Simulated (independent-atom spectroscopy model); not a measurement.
Microprobe k-ratios of GdSnRh

Material: GdSnRh, density 9.958 g/cm³ (from a cell in the Crystallography Open Database). Simulated microprobe data: single-scattering Monte Carlo (8000 tracks, Dirac elastic cross sections, Joy-Luo stopping), k-ratios against notional pure-element standards, absorption on the way out, no fluorescence or Coster-Kronig feeding. H to Be give no line.

Beam 15 keV at normal incidence, take-off angle 52.5°.

```
 line  mass share (%)  k-ratio  k / mass fraction  escaping fraction  mean depth (nm)
Gd Lα            41.5    0.384               0.93               0.94              130
Sn Lα            31.3    0.285               0.91               0.83              160
Rh Lα            27.2    0.257               0.95               0.80              170
```

Run: 0.67 s of CPU time on 1 thread of Intel(R) Xeon(R) Processor @ 2.60GHz (shared host), peak memory 0.87 GiB. The time includes the standards where they had not yet been cached.
